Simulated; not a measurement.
input.yaml:

```yaml
crystal:
  lattice:
    - [-1.9149370901, 1.9149370901, 4.6868897502]
    - [1.9149370901, -1.9149370901, 4.6868897502]
    - [1.9149370901, 1.9149370901, -4.6868897502]
  atoms:
    - { symbol: Th, position: [0.0, 0.0, 0.0] }
    - { symbol: Pt, position: [0.3353, 0.3353, 0.0] }
    - { symbol: Pt, position: [0.6647, 0.6647, 0.0] }
basis:
  ecutwfc: 420
  ecutrho_ratio: 4
kpoints:
  mp_grid: { grid: [8, 8, 8] }
hamiltonian:
  xc: pbesol
scf:
  occupations: { method: gaussian, width: 0.05 }
output:
  forces: true
  stress: true
  eigenvalues: true
relax:
  f_tol: 0.04
  max_steps: 40
  cell: { stress_tol: 0.4, fix: [volume] }
```

The cell came from substitution into a structure type; no database entry of this phase was matched, which doesn't show that none exists.

What the program printed, in part:

```
Pseudopotentials: kind: paw
Pseudopotential: Th, paw, valence charge 12, recommended cutoff 420 eV (normal), Th.paw
Pseudopotential: Pt, paw, valence charge 18, recommended cutoff 420 eV (normal), Pt.paw
Crystal: 3 atoms, lattice volume = 68.747 Å³
Basis set: ecut = 420 eV, 1323 PW (Γ), exchange–correlation on 80×80×80 points (8 copies of the dense FFT grid, shifted against one another)
Bands: 29, of which v1, the nominal top of the filled ones, is band 24 counted from 1 (23 counted from 0)
Symmetry: 16 space group operations
Space group: I4/mmm (ITA 139), of the structure as read, at distance tolerance 4.1e-5 Å
k-points: 59 of 512
Initial density: superposition of atomic densities (neutral atoms: chi_scale 0, normalization atom), corrected by the library's trained network
Initial wavefunctions: pseudopotential atomic-orbital guess
Functional: x = pbesol(κ = 0.804, μ = 0.12346), c = pbesol(β = 0.046)
```

SCF trace (energy estimate counted from the last row; the run made several SCF loops, for ionic steps, more bands or searches for a lower state, numbered loop.iteration):
```
iteration   ΔE (eV)  density residual (eV)
      1.1     0.074                1.15e-2
      1.2     0.072                1.32e-3
      1.3     0.072                3.35e-4
      1.4     0.072                1.18e-4
      1.5     0.072                3.42e-6
      1.6     0.072                8.98e-8
      1.7     0.072               6.94e-10
      2.1    -0.020                7.45e-2
      2.2  -4.9e-03                2.27e-2
      2.3   8.8e-04                1.46e-3
      2.4   1.1e-03                8.85e-5
      2.5   1.1e-03                4.87e-6
      2.6   1.1e-03                3.29e-7
        …         …                      …
      5.1   1.0e-06                5.49e-7
      5.2   1.0e-06                1.28e-7
      5.3     0.000                4.17e-9
      5.4     0.000                1.50e-9
```

```
SCF converged after 4 iterations
Free energy (F): -37826.422031 eV
E sigma→0 (E₀):  -37826.421307 eV
Entropy (-TS):   -0.001448 eV (-0.483 meV/atom)
Fermi energy:    16.648111 eV
--- Per-component energies (eV) ---
  E_band       = -459.080195
  E_kinetic    = 1500.446063
  E_local      = -4463.676387  (includes V_loc(G=0)·N_el)
  E_nonlocal   = 566.401697
  E_hartree    = 1675.950943
  E_xc         = -905.472129
  E_vxc        = -780.860136  (∫ρ·V_xc dr)
  E_paw        = -30507.781376  (= ΣΔE_a)
  E_vpaw       = -633.291615  (= ΣTr[D̂ρ^β])
  E_aug_tail   = 0.000388  (compensation charges beyond the density's cutoff)
  E_ewald      = -5693.001073
  E_core_change = 0.711291  (= ΣΔE_core)
  E_smearing   = -0.001448  (= −TS)
--- Forces (eV/Å), atoms counted from 1 ---
  atom   1  Th     0.00000000     0.00000000     0.00000000
  atom   2  Pt     0.00000000     0.00000000     0.00029098
  atom   3  Pt     0.00000000     0.00000000    -0.00029098
--- Stress (GPa, compression-positive) ---
      -11.913185       0.000000       0.000000
        0.000000     -11.913185       0.000000
        0.000000       0.000000     -11.901848
  P = ⅓ Tr σ = -11.9094 GPa (-119.094 kbar)
--- Relaxed structure (4 steps of the walk, 4 accepted, 1 SCFs on fresh bases) ---
  F+E_penalty+E_count = -37826.42203077 eV   max|allowed force component| = 2.910e-4 eV/Å   (the final SCF, on the basis selected at the relaxed cell)
  cell:  # Å, volume = 68.7470 Å³
    - [-1.95546, 1.95546, 4.49466]
    - [1.95546, -1.95546, 4.49466]
    - [1.95546, 1.95546, -4.49466]
  atoms:
    - { symbol: Th, position: [0.00000, 0.00000, 0.00000] }
    - { symbol: Pt, position: [0.34277, 0.34277, 0.00000] }
    - { symbol: Pt, position: [0.65723, 0.65723, 0.00000] }
```

In short (PBEsol): energy lowered by 24.0 meV/atom, pressure -11.9 GPa, gap on the mesh zero (metallic).

Total energies depend on the potentials used, so only differences within one code and one set of settings carry meaning.

No spin–orbit coupling, a notable omission for heavy elements. The k-mesh is coarse, so small energy differences aren't converged.

Wall-clock times with 3 atoms in the input: PBEsol fixed-volume relaxation, 7.6 s; PBEsol single point, 9.7 s. They ran on 4 threads (processor not recorded). This isn't a like-for-like benchmark. The program was a development build.
